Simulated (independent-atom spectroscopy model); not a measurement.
**X-ray reflectivity of Al / CdTe / CoSi₂ / Fe / Si**

Simulated: specular X-ray reflectivity by Parratt recursion with Névot-Croce roughness and Henke factors; no beam divergence or background; θ is the grazing angle of incidence, not 2θ. Photon energy 8047.8 eV; layers from the top.

```
layer  density (g/cm³)  thickness (nm)  roughness of its top (nm)
   Al             2.33            4.93                       0.58
 CdTe             5.22            2.27                       0.69
CoSi₂             4.34            14.3                       0.76
   Fe             7.24            35.3                        0.6
   Si             2.33       substrate                       0.14
```

| θ (°) | log₁₀ R |
| --- | --- |
| 0.07 | -0.01 |
| 0.09 | -0.01 |
| 0.11 | -0.02 |
| 0.13 | -0.02 |
| 0.15 | -0.03 |
| 0.17 | -0.03 |
| 0.19 | -0.04 |
| 0.21 | -0.05 |
| 0.23 | -0.07 |
| 0.25 | -0.09 |
| 0.27 | -0.14 |
| 0.29 | -0.24 |
| 0.31 | -0.53 |
| 0.33 | -1.78 |
| 0.35 | -0.87 |
| 0.37 | -0.74 |
| 0.39 | -0.99 |
| 0.41 | -1.32 |
| 0.43 | -2.14 |
| 0.45 | -2.76 |
| 0.47 | -2.22 |
| 0.49 | -1.98 |
| 0.51 | -2.31 |
| 0.53 | -2.85 |
| 0.55 | -2.37 |
| 0.57 | -2.27 |
| 0.59 | -2.41 |
| 0.61 | -2.87 |
| 0.63 | -3.04 |
| 0.65 | -2.39 |
| 0.67 | -2.29 |
| 0.69 | -2.72 |
| 0.71 | -4.36 |
| 0.73 | -3.11 |
| 0.75 | -3.27 |
| 0.77 | -3.66 |
| 0.79 | -2.77 |
| 0.81 | -2.65 |
| 0.83 | -3.06 |
| 0.85 | -3.11 |

The reflectivity stays below one half from 0.31° on. Away from its ends the grid shows 6 minima deeper than 0.02 in log₁₀ R, and log₁₀ R is -3.1 at 0.85°. Above the critical angle this step would barely resolve the fastest fringes.
